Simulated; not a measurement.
A run. Input:

Input:
```yaml
crystal:
  lattice:
    - [0.0, 2.0580751575, 2.0580751575]
    - [2.0580751575, 0.0, 2.0580751575]
    - [2.0580751575, 2.0580751575, 0.0]
  atoms:
    - { symbol: V, position: [0.5, 0.5, 0.5] }
    - { symbol: N, position: [0.0, 0.0, 0.0] }
kpoints:
  mp_grid: { grid: [17, 17, 17] }
basis: { xc_grid: 2 }
hamiltonian:
  xc: pbe
  pseudopotentials: { paw: { folder: ./paw }, kind: paw }
scf:
  occupations: { method: gaussian, width: 0.05 }
relax:
  f_tol: 0.01
  max_steps: 60
  cell: { stress_tol: 0.03 }
output: { eigenvalues: true }
```

Output (shortened):

```
Pseudopotential: V, paw, valence charge 13
Pseudopotential: N, paw, valence charge 5
Functional definition: PBE
Crystal: 2 atoms, lattice volume = 17.435 Å³
Basis set: ecut = 420 eV, 331 PW (Γ), exchange–correlation on 40×40×40 points (8 copies of the dense FFT grid, shifted against one another)
Bands: 13, of which v1, the nominal top of the filled ones, is band 9 counted from 1 (8 counted from 0)
Symmetry: 48 space group operations
Space group: Fm-3m (ITA 225), of the structure as read, at distance tolerance 2.6e-5 Å
k-points: 165 of 4913
SCF iter   1: F=—  HF=-3298.517138 eV  |F-HF|=—  |Δ(HF+E_count)|=         —  Δρ=7.20e-2  dr2=1.01e0  ethr=3.10e-3  ⟨swp⟩=4.4  Hψ=21356  notcnv=0
automatic band count: the SCF goes on with 17 bands, as 13 were too few: the levels above may hold too much charge
preconditioner: auto → none
SCF iter   2: F=—  HF=-3298.440880 eV  |F-HF|=—  |Δ(HF+E_count)|=   7.63e-2  Δρ=5.04e-2  dr2=5.20e-1  ethr=3.10e-3  ⟨swp⟩=1.6  Hψ=4243  notcnv=0  defer=8
SCF iter   3: F=—  HF=-3298.355182 eV  |F-HF|=—  |Δ(HF+E_count)|=   8.57e-2  Δρ=3.85e-3  dr2=6.34e-4  ethr=2.89e-3  ⟨swp⟩=2.3  Hψ=3428  notcnv=0  defer=15
SCF iter   4: F=—  HF=-3298.355597 eV  |F-HF|=—  |Δ(HF+E_count)|=   4.15e-4  Δρ=1.03e-3  dr2=2.13e-4  ethr=3.52e-6  ⟨swp⟩=2.5  Hψ=4650  notcnv=0  defer=552
SCF iter   5: F=—  HF=-3298.355563 eV  |F-HF|=—  |Δ(HF+E_count)|=   3.44e-5  Δρ=1.23e-4  dr2=2.47e-6  ethr=1.18e-6  ⟨swp⟩=1.9  Hψ=2669  notcnv=0  defer=552
SCF iter   6: F=—  HF=-3298.355567 eV  |F-HF|=—  |Δ(HF+E_count)|=   4.18e-6  Δρ=1.99e-5  dr2=5.00e-8  ethr=5.56e-10  ⟨swp⟩=8.1  Hψ=13121  notcnv=0
SCF iter   7: F=-3298.355567 eV  HF=-3298.355567 eV  |F-HF|=3.30e-10  |Δ(HF+E_count)|=   1.51e-8  Δρ=2.21e-6  dr2=1.77e-10  ethr=2.78e-10  ⟨swp⟩=2.0  Hψ=8152  notcnv=0
SCF 1 converged in 7 iterations: F = -3298.355567 eV  dr2 = 1.77e-10
relax step   1: F+E_penalty+E_count = -3298.35556682 eV  Δ(F+E_penalty+E_count) = +0.000e0 eV  max|allowed force component| = 0.0 eV/Å  Δτ_max = 0.0000 Å  P = +0.113 GPa  Ω = 17.435 Å³  (7 SCF iters, dr2 threshold 1.00e-7 eV, accepted)
Crystal: 2 atoms, lattice volume = 17.439 Å³
Bands: 17, of which v1, the nominal top of the filled ones, is band 9 counted from 1 (8 counted from 0)
iter 1 solved again at ethr=3.40e-9 eV; its pass at ethr=3.10e-3 eV (dr2=6.12e-7 eV) is discarded
SCF iter   1: F=—  HF=-3298.355546 eV  |F-HF|=—  |Δ(HF+E_count)|=         —  Δρ=5.65e-5  dr2=6.13e-7  ethr=3.40e-9  ⟨swp⟩=1.0  Hψ=12515  notcnv=0
preconditioner: auto → none
SCF iter   2: F=—  HF=-3298.355553 eV  |F-HF|=—  |Δ(HF+E_count)|=   7.09e-6  Δρ=2.55e-5  dr2=1.33e-7  ethr=3.40e-9  ⟨swp⟩=1.0  Hψ=2805  notcnv=0
iter 3 did not close the SCF: its close was put off for the readings that it lacked (scf_convergence_deferred on its scf_iter line)
SCF iter   3: F=-3298.355553 eV  HF=-3298.355553 eV  |F-HF|=1.11e-9  |Δ(HF+E_count)|=   2.14e-8  Δρ=2.85e-6  dr2=1.50e-9  ethr=7.41e-10  ⟨swp⟩=1.0  Hψ=2805  notcnv=0
iter 4 did not close the SCF: its close was put off for the readings that it lacked (scf_convergence_deferred on its scf_iter line)
SCF iter   4: F=-3298.355553 eV  HF=-3298.355553 eV  |F-HF|=5.46e-12  |Δ(HF+E_count)|=  2.57e-10  Δρ=5.47e-7  dr2=2.95e-11  ethr=8.32e-12  ⟨swp⟩=1.1  Hψ=2877  notcnv=0
iter 5 did not close the SCF: its close was put off for the readings that it lacked (scf_convergence_deferred on its scf_iter line)
SCF iter   5: F=-3298.355553 eV  HF=-3298.355553 eV  |F-HF|=4.55e-13  |Δ(HF+E_count)|=  6.37e-12  Δρ=6.55e-8  dr2=6.38e-13  ethr=1.00e-12  ⟨swp⟩=1.0  Hψ=2805  notcnv=0
SCF iter   6: F=-3298.355553 eV  HF=-3298.355553 eV  |F-HF|=9.09e-13  |Δ(HF+E_count)|=  4.55e-13  Δρ=8.48e-9  dr2=8.49e-15  ethr=1.00e-12  ⟨swp⟩=1.0  Hψ=6270  notcnv=0
SCF 2 converged in 6 iterations: F = -3298.355553 eV  dr2 = 8.49e-15
relax step   2: F+E_penalty+E_count = -3298.35555276 eV  Δ(F+E_penalty+E_count) = +1.406e-5 eV  max|allowed force component| = 0.0 eV/Å  Δτ_max = 0.0000 Å  P = +0.038 GPa  Ω = 17.439 Å³  energy of the carried Pulay correction = -1.601e-5 eV  (6 SCF iters, dr2 …
Crystal: 2 atoms, lattice volume = 17.441 Å³
iter 1 solved again at ethr=9.05e-10 eV; its pass at ethr=3.10e-3 eV (dr2=1.63e-7 eV) is discarded
SCF iter   1: F=—  HF=-3298.355538 eV  |F-HF|=—  |Δ(HF+E_count)|=         —  Δρ=2.92e-5  dr2=1.63e-7  ethr=9.05e-10  ⟨swp⟩=1.0  Hψ=12515  notcnv=0
preconditioner: auto → none
SCF iter   2: F=—  HF=-3298.355545 eV  |F-HF|=—  |Δ(HF+E_count)|=   7.16e-6  Δρ=1.24e-5  dr2=3.19e-8  ethr=9.05e-10  ⟨swp⟩=1.0  Hψ=2805  notcnv=0
iter 3 did not close the SCF: its close was put off for the readings that it lacked (scf_convergence_deferred on its scf_iter line)
SCF iter   3: F=-3298.355545 eV  HF=-3298.355545 eV  |F-HF|=5.08e-10  |Δ(HF+E_count)|=   4.97e-9  Δρ=1.78e-6  dr2=6.47e-10  ethr=1.77e-10  ⟨swp⟩=1.0  Hψ=2805  notcnv=0
iter 4 did not close the SCF: its close was put off for the readings that it lacked (scf_convergence_deferred on its scf_iter line)
SCF iter   4: F=-3298.355545 eV  HF=-3298.355545 eV  |F-HF|=9.09e-13  |Δ(HF+E_count)|=  9.50e-11  Δρ=2.85e-7  dr2=7.96e-12  ethr=3.59e-12  ⟨swp⟩=1.0  Hψ=2810  notcnv=0
iter 5 did not close the SCF: its close was put off for the readings that it lacked (scf_convergence_deferred on its scf_iter line)
SCF iter   5: F=-3298.355545 eV  HF=-3298.355545 eV  |F-HF|=9.09e-13  |Δ(HF+E_count)|=  9.09e-13  Δρ=4.06e-8  dr2=2.90e-13  ethr=1.00e-12  ⟨swp⟩=1.0  Hψ=2805  notcnv=0
iter 6 did not close the SCF: its close was put off for the readings that it lacked (scf_convergence_deferred on its scf_iter line)
SCF iter   6: F=-3298.355545 eV  HF=-3298.355545 eV  |F-HF|=0.00e0  |Δ(HF+E_count)|=  4.55e-13  Δρ=4.39e-9  dr2=1.02e-15  ethr=1.00e-12  ⟨swp⟩=1.0  Hψ=2805  notcnv=0
SCF iter   7: F=-3298.355545 eV  HF=-3298.355545 eV  |F-HF|=0.00e0  |Δ(HF+E_count)|=  9.09e-13  Δρ=4.78e-10  dr2=3.18e-17  ethr=1.00e-12  ⟨swp⟩=1.0  Hψ=6270  notcnv=0
SCF 3 converged in 7 iterations: F = -3298.355545 eV  dr2 = 3.18e-17
relax step   3: F+E_penalty+E_count = -3298.35554504 eV  Δ(F+E_penalty+E_count) = +7.721e-6 eV  max|allowed force component| = 0.0 eV/Å  Δτ_max = 0.0000 Å  P =  0.000 GPa  Ω = 17.441 Å³  energy of the carried Pulay correction = -2.398e-5 eV  (7 SCF iters, accepted)
Crystal: 2 atoms, lattice volume = 17.441 Å³
iter 1 solved again at ethr=8.21e-10 eV; its pass at ethr=3.10e-3 eV (dr2=1.48e-7 eV) is discarded
SCF iter   1: F=—  HF=-3298.355561 eV  |F-HF|=—  |Δ(HF+E_count)|=         —  Δρ=2.37e-6  dr2=4.81e-10  ethr=8.21e-10  ⟨swp⟩=3.0  Hψ=19182  notcnv=0
preconditioner: auto → none
SCF iter   2: F=—  HF=-3298.355568 eV  |F-HF|=—  |Δ(HF+E_count)|=   7.19e-6  Δρ=1.60e-6  dr2=1.70e-10  ethr=2.67e-12  ⟨swp⟩=2.0  Hψ=4338  notcnv=0
SCF iter   3: F=—  HF=-3298.355568 eV  |F-HF|=—  |Δ(HF+E_count)|=  6.82e-11  Δρ=8.92e-7  dr2=5.28e-11  ethr=1.00e-12  ⟨swp⟩=1.0  Hψ=2805  notcnv=0
iter 4 did not close the SCF: its close was put off for the readings that it lacked (scf_convergence_deferred on its scf_iter line)
SCF iter   4: F=-3298.355568 eV  HF=-3298.355568 eV  |F-HF|=4.55e-13  |Δ(HF+E_count)|=  3.91e-11  Δρ=8.66e-8  dr2=8.05e-13  ethr=1.00e-12  ⟨swp⟩=1.0  Hψ=2805  notcnv=0
iter 5 did not close the SCF: its close was put off for the readings that it lacked (scf_convergence_deferred on its scf_iter line)
SCF iter   5: F=-3298.355568 eV  HF=-3298.355568 eV  |F-HF|=9.09e-13  |Δ(HF+E_count)|=  9.09e-13  Δρ=3.75e-8  dr2=2.12e-13  ethr=1.00e-12  ⟨swp⟩=1.0  Hψ=2805  notcnv=0
iter 6 did not close the SCF: its close was put off for the readings that it lacked (scf_convergence_deferred on its scf_iter line)
SCF iter   6: F=-3298.355568 eV  HF=-3298.355568 eV  |F-HF|=4.55e-13  |Δ(HF+E_count)|=  9.09e-13  Δρ=1.95e-8  dr2=5.69e-14  ethr=1.00e-12  ⟨swp⟩=1.0  Hψ=2805  notcnv=0
iter 7 did not close the SCF: its close was put off for the readings that it lacked (scf_convergence_deferred on its scf_iter line)
SCF iter   7: F=-3298.355568 eV  HF=-3298.355568 eV  |F-HF|=4.55e-13  |Δ(HF+E_count)|=    0.00e0  Δρ=6.37e-9  dr2=5.97e-15  ethr=1.00e-12  ⟨swp⟩=1.0  Hψ=2805  notcnv=0
SCF iter   8: F=-3298.355568 eV  HF=-3298.355568 eV  |F-HF|=0.00e0  |Δ(HF+E_count)|=  9.09e-13  Δρ=2.62e-9  dr2=1.03e-15  ethr=1.00e-12  ⟨swp⟩=1.0  Hψ=6276  notcnv=0
SCF 4 converged in 8 iterations: F = -3298.355568 eV  dr2 = 1.03e-15
relax step   4: F+E_penalty+E_count = -3298.35556810 eV  Δ(F+E_penalty+E_count) = -2.306e-5 eV  max|allowed force component| = 0.0 eV/Å  Δτ_max = 0.0000 Å  P = +0.002 GPa  Ω = 17.441 Å³  stress off target by 1.77e-3 GPa  SCF on the basis re-selected at this …
basis re-selected at this cell: Δ(F+E_penalty+E_count) = -2.306e-5 eV, ΔP = +0.002 GPa vs the last step
the relaxation is at rest under the 48 symmetry operations that the run kept from its start: a minimum is not shown …
SCF converged after 8 iterations
Stability not checked: this state was not tested for a lower state beside it, because too few of the mixer's solves of this state at the end of the SCF gave a …
Free energy (F): -3298.355568 eV
Harris-Foulkes:  -3298.355568 eV  (|F-HF|=0.00e0)
Internal energy: -3298.352939 eV  (E = F + TS)
E sigma→0 (E₀):  -3298.354254 eV
Entropy (-TS):   -0.002629 eV (-1.314 meV/atom)
Fermi energy:    18.543867 eV
--- Per-component energies (eV) ---
  E_band       = -101.715229
  E_kinetic    = 426.622117
  E_local      = -1027.559101  (includes V_loc(G=0)·N_el)
  E_nonlocal   = 115.773140
  E_hartree    = 419.218389
  E_xc         = -175.504904
  E_vxc        = -222.358162  (∫ρ·V_xc dr)
  E_paw        = -1253.505111  (= ΣΔE_a)
  E_vpaw       = -232.631731  (= ΣTr[D̂ρ^β])
  E_aug_tail   = 0.001731  (compensation charges beyond the density's cutoff)
  E_ewald      = -1803.399200
  E_smearing   = -0.002629  (= −TS)
  E_closure    = 0.000000  (closes the sum)
  Σ components = -3298.355568   (vs F -3298.355568, Δ=0.00e0)
  [band-id]    e_kinetic+e_local+e_nonlocal+2·e_hartree+e_vxc+e_vpaw+e_augmentation_tail = -101.715230   (vs E_band -101.715229, Δ=-5.19e-7)
--- Forces (eV/Å), atoms counted from 1 ---
  atom   1  V      0.00000000     0.00000000     0.00000000
  atom   2  N      0.00000000     0.00000000     0.00000000
  max |Σ_I F_I| component: 0.0 eV/Å
--- Stress (GPa, compression-positive) ---
        0.001772       0.000000       0.000000
        0.000000       0.001772       0.000000
        0.000000       0.000000       0.001772
  P = ⅓ Tr σ = 0.0018 GPa (0.018 kbar)
--- Band table (eV; the first three rows and the last of 165) ---
  k-point 0: bands = ["-46.8506", "-20.4823", "-20.4823", "-20.4823", "0.5557", "16.3272", "16.3272", "16.3272", "17.0159", "17.0159", "17.0159", "18.0912", "18.0912", "24.5380", "32.6095", "38.3218", "38.3218"]
  k-point 1: bands = ["-46.8480", "-20.4999", "-20.4839", "-20.4839", "0.6270", "15.7789", "15.8918", "15.8918", "17.1413", "17.1413", "17.3640", "18.5087", "18.5087", "24.7256", "32.5876", "38.2491", "38.2491"]
  k-point 2: bands = ["-46.8408", "-20.5498", "-20.4885", "-20.4885", "0.8358", "14.8364", "15.1610", "15.1610", "17.3440", "17.3440", "17.7752", "19.3498", "19.3498", "25.2151", "32.4481", "37.9796", "37.9796"]
  k-point 164: bands = ["-46.7517", "-20.7951", "-20.7652", "-20.6537", "2.8133", "12.1091", "12.3929", "12.6709", "18.5099", "18.8514", "19.7915", "20.7566", "21.5021", "30.6437", "30.8458", "31.7409", "35.5764"]
--- Relaxed structure (3 steps of the walk, 3 accepted, 1 SCFs on fresh bases) ---
  F+E_penalty+E_count = -3298.35556810 eV   max|allowed force component| = 0.0 eV/Å   (the final SCF, on the basis selected at the relaxed cell)
  cell:  # Å, volume = 17.4409 Å³
    - [0.0, 2.0583192418718865, 2.0583192418718865]
    - [2.0583192418718865, 0.0, 2.0583192418718865]
    - [2.0583192418718865, 2.0583192418718865, 0.0]
  atoms:
    - { symbol: V, position: [0.49999999999999994, 0.49999999999999994, 0.49999999999999994] }
    - { symbol: N, position: [0.0, 0.0, 0.0] }
```

Cost: very roughly 13 core-seconds on shared cores.

The cell was relaxed with PBE under the symmetry of its start. The run is not spin-polarised.

Potentials: the earlier of the program's two PAW sets.

The program is a plane-wave DFT code.
